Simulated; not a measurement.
Input file for the unnamed code:

Unnamed-code input:
```yaml
crystal:
  lattice:
    - [4.84552586, 0.0, 0.0]
    - [-2.42276293, 4.1963484894, 0.0]
    - [0.0, 0.0, 4.185365855]
  atoms:
    - { symbol: Ba, position: [0.0, 0.0, 0.0] }
    - { symbol: Au, position: [0.6666666667, 0.3333333333, 0.5] }
    - { symbol: Au, position: [0.3333333333, 0.6666666667, 0.5] }
kpoints:
  mp_grid: { grid: [10, 10, 10] }
  band_path:
    path:
      - [[0.0, 0.0, 0.0], [0.5, 0.0, 0.0], [0.3333333333, 0.3333333333, 0.0], [0.0, 0.0, 0.0], [0.0, 0.0, 0.5], [0.5, 0.0, 0.5], [0.3333333333, 0.3333333333, 0.5], [0.0, 0.0, 0.5]]  # Γ-M-K-Γ-A-L-H-A
      - [[0.5, 0.0, 0.5], [0.5, 0.0, 0.0]]  # L-M
      - [[0.3333333333, 0.3333333333, 0.5], [0.3333333333, 0.3333333333, 0.0]]  # H-K
    npoints: 12
hamiltonian:
  xc: r2scan
  pseudopotentials: { kind: paw }
scf:
  n_extra_bands: 8
  convergence: { dr2_threshold: 0.0000000001 }
  occupations: { method: gaussian, width: 0.1 }
checkpoint: { write: metal.run }
output:
  forces: true
  stress: true
  eigenvalues: true
  cutoff_correction: 700 eV
  dos:
    e_range: [-15.0, 12.0]
    de: 0.05
    nscf_kmesh: { grid: [15, 15, 15] }
    projected: { site_lists: { cell: [Au, Ba] } }
```

Output (shortened):

```
Pseudopotentials: kind: paw
Pseudopotential: Ba, paw, valence charge 10
Pseudopotential: Au, paw, valence charge 19
Functional definition: r2SCAN
Crystal: 3 atoms, lattice volume = 85.103 Å³
Basis set: ecut = 500 eV, 2193 PW (Γ), exchange–correlation on 144×144×128 points (64 copies of the dense FFT grid, shifted against one another)
Bands: 32, of which v1, the nominal top of the filled ones, is band 24 counted from 1 (23 counted from 0)
Symmetry: 24 space group operations
Space group: P6/mmm (ITA 191), of the structure as read, at distance tolerance 4.4e-5 Å
k-points: 84 of 1000
PAW frozen core: Ba, regenerated for the run's functional
PAW frozen core: Au, regenerated for the run's functional
Initial wavefunctions: pseudopotential atomic-orbital guess
Eigensolver: davidson
Functional: x = r2scan, c = r2scan; τ floored in thin density (d = 2e-4 eV/Å³)
SCF iter   1: F=—  HF=-32293.892811 eV  |F-HF|=—  |Δ(HF+E_count)|=         —  Δρ=1.04e-2  dr2=1.51e-1  dr2_τ=3.19e-2  ethr=1.77e-3  ⟨swp⟩=9.4  Hψ=14647  notcnv=0  defer=54
all-band conjugate gradients solve this SCF's bands
preconditioner: auto → Kerker (q_TF=auto, 2.480 Å⁻¹)
SCF iter   2: F=—  HF=-32293.926831 eV  |F-HF|=—  |Δ(HF+E_count)|=   3.40e-2  Δρ=3.85e-3  dr2=2.58e-2  dr2_τ=2.90e-3  ethr=3.15e-4  ⟨swp⟩=2.7  Hψ=4857  notcnv=0  defer=188
SCF iter   3: F=—  HF=-32293.923523 eV  |F-HF|=—  |Δ(HF+E_count)|=   3.31e-3  Δρ=1.69e-3  dr2=5.29e-3  dr2_τ=1.64e-4  ethr=5.37e-5  ⟨swp⟩=2.9  Hψ=4353  notcnv=0  defer=188
SCF iter   4: F=—  HF=-32293.922475 eV  |F-HF|=—  |Δ(HF+E_count)|=   1.05e-3  Δρ=5.53e-4  dr2=4.27e-4  dr2_τ=1.13e-5  ethr=1.10e-5  ⟨swp⟩=2.0  Hψ=4105  notcnv=0  defer=188
SCF iter   5: F=—  HF=-32293.922440 eV  |F-HF|=—  |Δ(HF+E_count)|=   3.49e-5  Δρ=1.95e-4  dr2=4.60e-5  dr2_τ=2.11e-6  ethr=8.90e-7  ⟨swp⟩=2.1  Hψ=4180  notcnv=0  defer=188
SCF iter   6: F=—  HF=-32293.922442 eV  |F-HF|=—  |Δ(HF+E_count)|=   2.35e-6  Δρ=4.49e-5  dr2=2.86e-6  dr2_τ=1.33e-7  ethr=9.58e-8  ⟨swp⟩=2.0  Hψ=3771  notcnv=0  defer=188
SCF iter   7: F=—  HF=-32293.922441 eV  |F-HF|=—  |Δ(HF+E_count)|=   1.19e-6  Δρ=1.82e-5  dr2=6.44e-7  dr2_τ=1.53e-8  ethr=5.96e-9  ⟨swp⟩=2.1  Hψ=4384  notcnv=0  defer=188
SCF iter   8: F=—  HF=-32293.922441 eV  |F-HF|=—  |Δ(HF+E_count)|=   9.53e-8  Δρ=6.85e-6  dr2=6.44e-8  dr2_τ=4.17e-9  ethr=1.34e-9  ⟨swp⟩=2.0  Hψ=3504  notcnv=0  defer=188
SCF iter  10: F=-32293.922441 eV  HF=-32293.922441 eV  |F-HF|=5.09e-11  |Δ(HF+E_count)|=  6.26e-10  Δρ=2.51e-7  dr2=6.34e-11  dr2_τ=3.16e-12  ethr=1.00e-12  ⟨swp⟩=11.6  Hψ=16536  notcnv=0
SCF 1 converged in 10 iterations: F = -32293.922441 eV  dr2 = 6.34e-11
NSCF: frozen V_eff on 111 k-points
NSCF: frozen V_eff on 216 k-points
SCF converged after 10 iterations
Free energy (F): -32293.922441 eV
Harris-Foulkes:  -32293.922441 eV  (|F-HF|=5.09e-11)
Internal energy: -32293.917749 eV  (E = F + TS)
E sigma→0 (E₀):  -32293.920095 eV
Entropy (-TS):   -0.004692 eV (-1.564 meV/atom)
Estimated correction to a cutoff of 700 eV: -0.002952 eV
Fermi energy:    12.594661 eV
--- Per-component energies (eV) ---
  E_band       = -773.469579
  E_kinetic    = 1382.454375
  E_local      = -5790.572580  (includes V_loc(G=0)·N_el)
  E_nonlocal   = 203.727741
  E_hartree    = 2465.786210
  E_xc         = -594.628656
  E_vxc        = -764.612549  (∫ρ·V_xc dr)
  E_paw        = -24713.392710  (= ΣΔE_a)
  E_vpaw       = -786.566642  (= ΣTr[D̂ρ^β])
  E_aug_tail   = 0.001445  (compensation charges beyond the density's cutoff)
  E_vtau       = 50.526315  (kinetic-family band-sum trace: ∫τ·v_τ [+ j·A + Jᵃ·Aᵃ] dr)
  E_ewald      = -5247.011343
  E_core_change = -0.282232  (= ΣΔE_core)
  E_smearing   = -0.004692  (= −TS)
  E_closure    = 0.000000  (closes the sum)
  Σ components = -32293.922441   (vs F -32293.922441, Δ=0.00e0)
  [band-id]    e_kinetic+e_local+e_nonlocal+2·e_hartree+e_vxc+e_vpaw+e_augmentation_tail+e_vtau = -773.469475   (vs E_band -773.469579, Δ=1.03e-4)
--- Forces (eV/Å), atoms counted from 1 ---
  atom   1  Ba     0.00000000     0.00000000     0.00000000
  atom   2  Au     0.00000000     0.00000000     0.00000000
  atom   3  Au     0.00000000     0.00000000     0.00000000
  max |Σ_I F_I| component: 9.25e-18 eV/Å
--- Stress (GPa, compression-positive) ---
       -0.002383       0.000000       0.000000
        0.000000      -0.002383       0.000000
        0.000000       0.000000       0.004453
  P = ⅓ Tr σ = -0.0001 GPa (-0.001 kbar)
  The stress holds the Pulay correction. Without it, at fixed plane waves, as pw.x and ABINIT print it: P = -0.0320 GPa
  The stress includes an estimate of the error left by incomplete SCF convergence (largest component -0.0001 GPa).
--- Band table (eV; the first three rows and the last of 84) ---
  k-point 0: bands = ["-95.1300", "-95.1192", "-46.0400", "-46.0400", "-45.9851", "-45.9611", "-45.9180", "-45.9180", "-16.5588", "-1.3576", "-1.3576", "-1.2139", "5.5007", "7.3378", "7.7310", "7.7310", "7.8385", "7.8385", "8.2060", "8.2060", "8.5300", "8.8260", "8.8260", "13.6562", "13.6562", "14.4802", "15.3912", "16.2161", "17.6182", "17.6182", "19.4787", "19.4787"]
  k-point 1: bands = ["-95.1300", "-95.1192", "-46.0400", "-46.0400", "-45.9851", "-45.9612", "-45.9180", "-45.9180", "-16.5554", "-1.3519", "-1.3519", "-1.2758", "5.6038", "7.4062", "7.6889", "7.6889", "7.8506", "7.8506", "8.1625", "8.1625", "8.5789", "8.8496", "8.8496", "13.7946", "13.7946", "14.4171", "15.4363", "15.8703", "17.3461", "17.3461", "19.7743", "19.7743"]
  k-point 2: bands = ["-95.1300", "-95.1192", "-46.0400", "-46.0400", "-45.9853", "-45.9613", "-45.9180", "-45.9180", "-16.5463", "-1.4313", "-1.3371", "-1.3371", "5.8680", "7.5980", "7.5980", "7.6182", "7.8658", "7.8658", "8.0611", "8.0611", "8.7112", "8.8987", "8.8987", "13.6975", "14.1926", "14.1926", "15.5808", "15.9122", "16.8645", "16.8645", "19.4149", "19.4149"]
  k-point 83: bands = ["-95.1253", "-95.1239", "-46.0517", "-45.9882", "-45.9753", "-45.9722", "-45.9702", "-45.9062", "-16.5128", "-1.6837", "-1.4429", "-1.4146", "6.8113", "7.0243", "7.1556", "7.2808", "8.1451", "8.3038", "8.8264", "8.8526", "9.1326", "9.4723", "9.5915", "10.1309", "13.4198", "13.4270", "13.9191", "17.8086", "18.0162", "18.7300", "18.8602", "19.7507"]
  band table: 32 of 32 bands, residual norms ≤ 1.0e-3 eV
```

Cost: about 90 core-seconds (a rough figure) on shared cores.

The workflow started from a Materials Project entry (that database holds measured and hypothetical structures alike); the Crystallography Open Database files this formula in space group No. 191, but the cells were not matched. Whether it is the stable phase at ambient conditions was not checked. The cell was relaxed with r²SCAN under the symmetry of its start; whether a distortion lowers the energy is not shown. Axis ratios of metals converge slowly with the k-mesh, so a and c are less sure than the volume. Spin–orbit coupling is left out wherever it is not named.

Potentials: the later of the program's two PAW sets.

The unnamed code is a plane-wave DFT program.
